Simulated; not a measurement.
# Data sheet: CoPdO2 (DFT)

CoPdO2:
```cif
data_CoO2Pd
_chemical_formula_sum 'Pd1 Co1 O2'
_space_group_name_H-M_alt 'P 1'
_space_group_IT_number 1
_cell_length_a 6.09903
_cell_length_b 6.09903
_cell_length_c 6.09903
_cell_angle_alpha 26.679
_cell_angle_beta 26.679
_cell_angle_gamma 26.679
loop_
_space_group_symop_operation_xyz
  'x, y, z'
loop_
_atom_site_label
_atom_site_type_symbol
_atom_site_fract_x
_atom_site_fract_y
_atom_site_fract_z
_atom_site_occupancy
Pd1 Pd 0.00000 0.00000 0.00000 1
Co1 Co 0.50000 0.50000 0.50000 1
O1 O 0.11258 0.11258 0.11258 1
O2 O 0.88742 0.88742 0.88742 1
```

Space group R-3m (No. 166); conventional cell a = 2.814 Å, b = 2.814 Å, c = 17.636 Å, α = 90.00°, β = 90.00°, γ = 120.00°.

Method: DFT-PBEsol with PAW potentials. Structure relaxed to zero pressure with the same functional. Other levels are named where they apply.

**Cell and energy**

```json
{
 "volume_per_atom": "10.08 Å³",
 "density": "8.13 g/cm³",
 "Formation energy from the elements (no fitted shifts)": "-85 kJ/mol-atom"
}
```

**Electronic structure**

```json
{
  "electronic_character": "metallic (no gap)",
  "Density of states at the Fermi level": "0.16 states/eV per atom (mean over ±0.08 eV)",
  "Gap with spin–orbit coupling": "none (metallic)"
}
```

**Magnetism**

```json
{
 "magnetic_order": "non-magnetic (starting moments vanished)"
}
```

**Mechanics**

```json
{
 "Bulk modulus (Birch–Murnaghan fit)": "224 GPa",
 "Pressure derivative B′": "4.6"
}
```

The cell was relaxed with PBEsol under the symmetry of its start. The workflow began spin-polarised and lost its moments. No Hubbard U is applied. The compound may be a true metal, but semilocal functionals without U, or a wrong spin order, can also close a gap. The references are the lowest solids computed at this level, not always the standard phases (solids in place of the gases). Spin–orbit coupling is left out wherever it is not named.

Potentials: the later of the program's two PAW sets.
